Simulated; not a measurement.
**SnTeCl₂ and its competing phases**

All numbers below come from an electronic-structure code, DFT PBE, scalar-relativistic, plane waves, PAW. All cells share a 420 eV cutoff and Γ-centred k meshes spaced at most about 0.3 Å⁻¹ (about 0.25 or finer for metals, 2π included). No spin polarisation.

Energies over the elements count from the elements' standard structures at the same level (Cl₂ as a molecule), with no fitted energy shifts. The references include grey tin.

Temperature and zero-point effects are left out. No dispersion correction is applied, so the spacing and binding between layers, chains or molecules are poorly described (SnTeCl2 P4/mmm, SnCl2 Pnma). Spin–orbit coupling, which can matter for Te, is left out. The reference form of Te is held partly by dispersion forces, which this level lacks.


The candidate was reached from: random cell.

```cif
data_structure
_symmetry_space_group_name_H-M 'P4/mmm'
_symmetry_Int_Tables_number 123
_cell_length_a 4.3102
_cell_length_b 4.3102
_cell_length_c 8.0072
_cell_angle_alpha 90.000
_cell_angle_beta 90.000
_cell_angle_gamma 90.000
_cell_volume 148.76
loop_
_atom_site_label
_atom_site_type_symbol
_atom_site_symmetry_multiplicity
_atom_site_Wyckoff_symbol
_atom_site_fract_x
_atom_site_fract_y
_atom_site_fract_z
_atom_site_occupancy
Sn1 Sn 1 a 0.00000 0.00000 0.00000 1
Te1 Te 1 c 0.50000 0.50000 0.00000 1
Cl1 Cl 2 g 0.00000 0.00000 0.30348 1
```

Task: Is it stable, and against what?

Result: Not stable. Its formation energy is -0.344 eV/atom. The lowest competing mixture at this composition is this:

```
phase    space group             source  share of atoms  ΔE_f (eV/atom)
   Te              -            element          0.2500           0.000
SnCl2  Pnma (No. 62)  Materials Project          0.7500          -1.047
```

The mixture lies at -0.785 eV/atom, and the candidate lies at least 0.44 eV/atom above it. The candidate matches no cell in the subsets of the Crystallography Open Database and the Materials Project at hand. The margin is far too high for a likely synthesis.
